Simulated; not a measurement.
## Zr: stiffness from a series of strains

```xyz
2
Lattice="3.2320 0.0000 0.0000 -1.6160 2.7990 0.0000 0.0000 0.0000 5.1470" Properties=species:S:1:pos:R:3 pbc="T T T"
Zr    0.0000    1.8660    1.2868
Zr    1.6160    0.9330    3.8603
```

Atom numbers follow the list: Zr1, Zr2.

The cell comes from COD entry 9008523, which wasn't checked; take it as a given geometry.

These are results of DFT, LDA, all-electron LAPW, scalar-relativistic, not measurements.

Settings: a Γ-centred 13×13×7 k mesh, Fermi–Dirac smearing of 0.03 eV, basis error target 0.25 meV/atom, no spin polarisation.

The strain is applied along the Cartesian axes of the cell as listed (the other components stay zero). Fractional coordinates are held (clamped ions).

σ is the change of stress from the unstrained cell, whose pressure is -6.09 GPa (positive in compression); in σ tension is positive, so slopes are stress–strain coefficients at that pressure. In a metal the k mesh adds noise.

Only quantities that a quadratic follows smoothly over the whole series are listed; rougher ones are left out.

```csv
εzz,σzz (GPa),σxx (GPa)
-0.0200,-2.93,-1.26
-0.0100,-1.41,-0.62
0.0000,0.00,0.00
0.0200,2.70,1.15
```

Question: Fit the series and read off the stiffness at zero strain.

Answer: Least-squares fits y = p0 + p1 x + p2 x² to the rows give σzz (GPa): p1 = 141, p2 = -310; σxx (GPa): p1 = 60.3, p2 = -130. So C33 = 141 GPa and C13 = 60 GPa, for these axes.

Question: One run, at εzz = 0.0100, is withheld. Predict its row.

Answer: The fits give 1.39, 0.59; the run gave 1.37, 0.59.

Time and hardware: 5 timed runs behind this (inputs of 2 atoms) took 13 to 38 s of wall time each (median 14 s), on one thread of Arm Neoverse V1 or Intel Xeon 6975P-C (Granite Rapids). Launch command: `dft run input.yaml --threads 1 --pin off --max-ram 3072MiB --backend cpu --events-out ev --progress --plain --runs-dir out`. The hosts were shared with other jobs. The program was a development build.
